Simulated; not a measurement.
Te in space group Pm-3m (No. 221; Te on 1b) at seven volumes, DFT-LDA with PAW potentials, shape and atoms relaxed at each. One row is withheld.

```csv
V (Å³/atom),P (GPa)
27.943,7.22
28.864,4.38
29.785,?
30.706,-0.01
31.628,-1.71
32.549,-3.15
33.470,-4.34
```

### Question
Fit the shown pressures and predict the withheld one.

### Answer
P = (3/2)B₀(x^(7/2) − x^(5/2))[1 + (3/4)(B′ − 4)(x − 1)] with x = (V₀/V)^(2/3). Least squares on the six rows gives V₀ = 30.699 Å³/atom, B₀ = 61.5 GPa, B′ = 4.69. At V = 29.785, x = 1.0204 and P = 2.00 GPa. The run itself gave 2.00 GPa.

The start of the workflow was typed in or built on a structure type; neither database checked (COD, Materials Project) lists it. It is not the phase usual at ambient conditions (space group No. 152). The LDA relaxation kept the symmetry of its start; whether a distortion lowers the energy is not shown. Spin–orbit coupling is left out wherever it is not named.

Potentials: the earlier of the program's two PAW sets. The files were generated under PBE; for other functionals the program regenerates the frozen cores, and for LDA and PBEsol the local potential too.
